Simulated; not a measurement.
ZnSnO₃:
Space group R3c, hexagonal axes (No. 161); a = b = 5.2254 Å, c = 13.8628 Å, α = β = 90.00°, γ = 120.00°

```json
[
 {"atom": "Zn", "site": "6a", "symmetry": "3.", "x": "0.0000", "y": "0.0000", "z": "0.2153"},
 {"atom": "Sn", "site": "6a", "symmetry": "3.", "x": "0.0000", "y": "0.0000", "z": "0.4975"},
 {"atom": "O", "site": "18b", "symmetry": "1", "x": "0.0075", "y": "0.3065", "z": "0.0962"}
]
```
(The calculation used a cell of 10 atoms; values per cell refer to that cell.)

Relaxed at zero pressure with LDA in a plane-wave PAW code.

Q: The volume is lowered by 6 % and shape and atoms relax at that volume. What pressure results, and how do the axes share the change?

A: 13.9 GPa; a -1.5 %, b -1.5 %, c -3.0 %; the energy rises by 27 meV/atom.

Q: The gap sampled on the k-mesh is 1.45 eV before. And after?

A: 1.82 eV.

Q: Give the new structure.

A: 
Space group R3c, hexagonal axes (No. 161); a = b = 5.1451 Å, c = 13.4411 Å, α = β = 90.00°, γ = 120.00°

```
atom  site  symmetry       x       y       z
----  ----  --------  ------  ------  ------
Zn      6a        3.  0.0000  0.0000  0.2849
Sn      6a        3.  0.0000  0.0000  0.0042
O      18b         1  0.3673  0.0297  0.2365
```

This listing has the polar c axis reversed against the first one (z becomes −z) and may name other equivalent atoms, so the large jumps in coordinates are not displacements. The phase is kept; no other phase was compared at this pressure.

The cell was relaxed with LDA under the symmetry of its start. Scalar-relativistic: spin–orbit coupling is off unless named, which matters more the heavier the elements.

Potentials: the later of the program's two PAW sets.
